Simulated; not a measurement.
Single points with PBEsol, PAW, spin-restricted, at the geometries given.

Question: Rank them by formation energy per atom at these unrelaxed geometries, against the elements' usual phases, most negative first.
A.
YPt2 (420 eV, 8×8×8 mesh on the cell that ran, as a rule the primitive one, fermi-dirac 0.1 eV)
```
Y Pt
1.0
     0.00000    3.91437    3.91437
     3.91437    0.00000    3.91437
     3.91437    3.91437    0.00000
Y Pt
2 4
Cartesian
  0.0000 0.0000 0.0000
  1.9572 1.9572 1.9572
  4.8930 4.8930 4.8930
  4.8930 2.9358 2.9358
  2.9358 2.9358 4.8930
  2.9358 4.8930 2.9358
```
B.
Ga2Cu (420 eV, 8×8×8 mesh on the cell that ran, as a rule the primitive one, fermi-dirac 0.1 eV)
```cif
data_structure
_symmetry_space_group_name_H-M 'Imma'
_symmetry_Int_Tables_number 74
_cell_length_a 3.8797
_cell_length_b 6.3544
_cell_length_c 7.4518
_cell_angle_alpha 90.000
_cell_angle_beta 90.000
_cell_angle_gamma 90.000
_cell_volume 183.71
loop_
_atom_site_label
_atom_site_type_symbol
_atom_site_symmetry_multiplicity
_atom_site_Wyckoff_symbol
_atom_site_fract_x
_atom_site_fract_y
_atom_site_fract_z
_atom_site_occupancy
Cu1 Cu 4 e 0.50000 0.25000 0.06160 1
Ga1 Ga 8 h 0.50000 0.05090 0.66080 1
```
C.
K2Rb (420 eV, 9×9×9 mesh on the cell that ran, as a rule the primitive one, fermi-dirac 0.1 eV)
Space group R-3m:H (No. 166). a = 4.513 Å, b = 4.513 Å, c = 22.830 Å, α = 90.00°, β = 90.00°, γ = 120.00°
```tsv
atom	site	symmetry	x	y	z
Rb	3a	-3m	0.0000	0.0000	0.0000
K	6c	3m	0.3333	0.6667	0.9167
```

Answer: A (-1.02 eV), B (0.31 eV), C (0.72 eV).

Origins: K2Rb, a known structure type with other elements, at an estimated volume; Ga2Cu, a known structure type with other elements, at an estimated volume; YPt2, a known structure type with other elements, at an estimated volume.

Cost: 3 timed runs behind this (inputs of 3 to 6 atoms) took 47 s to 1.7 min of wall time each, on one thread (processor not recorded). The program was a development build.
